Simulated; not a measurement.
Is this AlB₂N₃ stable against decomposition?

These are results of an electronic-structure code, DFT PBE, scalar-relativistic, plane waves, PAW, not measurements. Settings: cutoff 420 eV, Γ-centred meshes spaced at most about 0.3 Å⁻¹ (2π included), Gaussian smearing. No spin polarisation.

Formation energies are uncorrected and refer to the elements' standard structures at the same level (N₂ as a molecule).

Temperature and zero-point effects are left out. Weakly bound directions are ill-defined at this level, which has no dispersion term (AlB2N3 Fmm2, BN P6_3/mmc).

The competitors are the elements and 6 reference phases of this chemical system (from databases or known types, among them AlBN2, AlN, B13N2, BN), relaxed at the same level; other known phases may be missing.

The candidate was reached from: B/Al ordered on a cell of BN.

```
Al B N
1.0
     0.00000    4.07444    2.35016
     3.63004    0.00000    2.35016
     3.63004    4.07444    0.00000
Al B N
1 2 3
Direct
  0.33396 0.33396 0.66604
  0.00033 0.66590 0.33410
  0.66590 0.00033 0.99967
  0.95145 0.95145 0.04855
  0.71503 0.33343 0.66657
  0.33343 0.71503 0.28497
```

Question: Where does it stand against these competitors?

Answer: Not stable. Its formation energy is -1.003 eV/atom. The lowest competing mixture at this composition is this:

| phase | space group | source | share of atoms | ΔE_f (eV/atom) |
| --- | --- | --- | --- | --- |
| AlN | P6_3mc (No. 186) | COD | 0.3333 | -1.368 |
| BN | P6_3/mmc (No. 194) | Materials Project | 0.6667 | -1.252 |

The mixture lies at -1.291 eV/atom, and the candidate lies 0.29 eV/atom above it. The candidate matches no cell in the subsets of the Crystallography Open Database and the Materials Project at hand. The margin is far too high for a likely synthesis.
